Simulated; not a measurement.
CaB6 in space group Pm-3m (No. 221; Ca on 1b, B on 6e) at seven volumes, plane-wave PAW r²SCAN, cubic cell held fixed and atoms relaxed at each. One row is withheld.

```
V (Å³/atom)  P (GPa)
-----------  -------
9.205          17.21
9.509              ?
9.812           4.97
10.116         -0.01
10.419         -4.34
10.723         -8.12
11.026        -11.41
```

Q: Fit the shown pressures and predict the withheld one.

A: P = (3/2)B₀(x^(7/2) − x^(5/2))[1 + (3/4)(B′ − 4)(x − 1)] with x = (V₀/V)^(2/3). Least squares on the six rows gives V₀ = 10.115 Å³/atom, B₀ = 154 GPa, B′ = 3.56. At V = 9.509, x = 1.0420 and P = 10.62 GPa. The run itself gave 10.66 GPa.

The r²SCAN relaxation kept the symmetry of its start.

Potentials: the later of the program's two PAW sets.
